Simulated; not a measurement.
Values for one crystal, relaxed and computed with DFT-PBEsol with PAW potentials; other levels are named.

* **Volume per atom**: 20.79 Å³
* **Electronic character**: metallic (no gap)
* **Pressure derivative B′**: 5.3
* **Mechanical stability**: unstable (C has a negative eigenvalue)
* **Density of states at the Fermi level**: 0.16 states/eV per atom (mean over ±0.08 eV)
* **Elastic constants (relaxed ions, GPa)**: C11 = 147, C12 = 65.9, C13 = 7.1, C33 = 168, C44 = -7.9
* **Highest zone-centre frequency**: 292 cm⁻¹

Task: Which compound is it?
(A) B2Ir, P6/mmm (Ir on 1a, B on 2d)
(B) Cu3Sb, P6/mmm (Sb on 1a, Cu on 1b, Cu on 2c)
(C) TaGe2, P6/mmm (Ta on 1a, Ge on 2d)
(D) InSb, NiAs type

Result: B, Cu3Sb, P6/mmm (Sb on 1a, Cu on 1b, Cu on 2c)

The start of the workflow was typed in or built on a structure type; neither database checked (COD, Materials Project) lists it. Its standing as an ambient phase is unchecked. Symmetry was held in the PBEsol relaxation. No spin polarisation was allowed. Its formation energy is positive at this level, so the cell may be metastable or incomplete. As this level gives no gap, shear constants depend on the k-mesh and smearing (Fermi–Dirac, 0.1 eV here). As this level gives no gap, phonon frequencies hold no LO–TO term and depend on the k-mesh and smearing (Fermi–Dirac, 0.1 eV here). Spin–orbit coupling is left out wherever it is not named.

Potentials: the earlier of the program's two PAW sets. The files were generated under PBE; for other functionals the program regenerates the frozen cores, and for LDA and PBEsol the local potential too.
